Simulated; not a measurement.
SrLa2S4:
```
SrLa2S4
1.0
   -4.30299     4.30299     4.28855
    4.30299    -4.30299     4.28855
    4.30299     4.30299    -4.28855
Sr La S
2 4 8
Cartesian
  0.00000   0.00000   4.28855
  4.30299   0.00000   2.14428
  6.45448   1.11403  -1.07214
  1.11403   2.15149   1.07214
 -2.15149   3.18896   3.21641
  3.18896   2.15149   5.36069
  1.47849  -0.66541   1.68678
  3.63758   2.82450   2.60177
  2.82450   4.96840  -2.60177
  0.66541   1.47849   6.89032
  1.47849   4.96840   0.45749
  3.63758   1.47849  -0.45749
  2.82450  -0.66541   4.74604
  0.66541   2.82450   3.83106
```

Cartesian axes are those of the cell as given.

### Question
Give the high-frequency dielectric tensor and the Born effective charge tensors of the independent atoms from DFPT, LDA in a plane-wave PAW code.

### Answer

ε∞:
```
7.86  0.00  0.00
0.00  7.86  0.00
0.00  0.00  7.77
```
Z* of atom 1 (Sr), rows: field, columns: displacement, in e:
```
 2.40   0.09   0.00
-0.09   2.40   0.00
 0.00   0.00   2.72
```
Z* of atom 3 (La), rows: field, columns: displacement, in e:
```
4.30  0.00  0.35
0.00  3.89  0.00
0.31  0.00  3.97
```
Z* of atom 7 (S), rows: field, columns: displacement, in e:
```
-2.32  -0.10   0.16
-0.10  -2.97   0.23
 0.07   0.37  -2.66
```

Space group I-42d. The first step of the workflow began from a Materials Project structure, measured or hypothetical; the Crystallography Open Database copy checked does not list it. Whether it is the stable phase at ambient conditions was not checked. The cell was relaxed with LDA under the symmetry of its start; of distortions, only those at the zone centre were tested. Scalar-relativistic: spin–orbit coupling is off unless named, which matters more the heavier the elements.

Potentials: the later of the program's two PAW sets.
